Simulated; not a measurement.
CaO:
```
CELL_PARAMETERS angstrom
      0.00000     2.41539     2.41539
      2.41539     0.00000     2.41539
      2.41539     2.41539     0.00000
ATOMIC_POSITIONS crystal
  Ca 0.00000 0.00000 0.00000
  O  0.50000 0.50000 0.50000
```

A property workflow with PBE (plane waves, PAW), all on one shared machine, so costs are rough. They are CPU times relative to one bare SCF run on the 10×10×10 mesh. The first relaxation started from a slightly smaller cell (2.404 Å in place of 2.415 Å in the vectors above), the final one from the cell shown. The DOS took a denser mesh, 15×15×15.

```
step                                     k-mesh, cutoff  relative cost
-------------------------------------  ----------------  -------------
first relaxation (coarse mesh)            9×9×9, 420 eV            [?]
final relaxation                       10×10×10, 420 eV              2
SCF, bands and DOS                     10×10×10, 420 eV              6
effective masses                       10×10×10, 420 eV            [?]
six volumes for the equation of state  10×10×10, 420 eV              6
```

**Question.** Estimate the withheld costs.

**Answer.** 
- effective masses, relative cost: 1
- first relaxation (coarse mesh), relative cost: 4

Space group Fm-3m (rock salt). The cell was relaxed with PBE under the symmetry of its start.

Potentials: the later of the program's two PAW sets.
